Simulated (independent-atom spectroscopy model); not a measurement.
Ion backscattering of Nb₂Zn₄O₉

Material: Nb₂Zn₄O₉, density 5.698 g/cm³ (from a DFT-relaxed cell). Simulated ion backscattering from a thin film (Rutherford cross sections with L'Ecuyer screening, mean atomic weights, no energy loss or resonances); ideal resolution, and atoms about as light as the ion give no peak.

Input settings:

```yaml
task: "rbs"
elements: ["Nb", "Zn", "O"]
counts: [2, 4, 9]
density: 5.698   # g/cm^3
ion: "Li"
ion_energy: 2.0   # MeV
scattering_angle: 170   # deg
```

Conditions: 2 MeV ⁷Li ions, scattering angle 170°.

```
energy (keV)  assignment  relative intensity  kinematic factor  cross section (b/sr)
         309           O                10.8            0.1544                 0.124
        1304          Zn               100.0            0.6520                  2.58
        1481          Nb                94.1            0.7406                  4.87
```
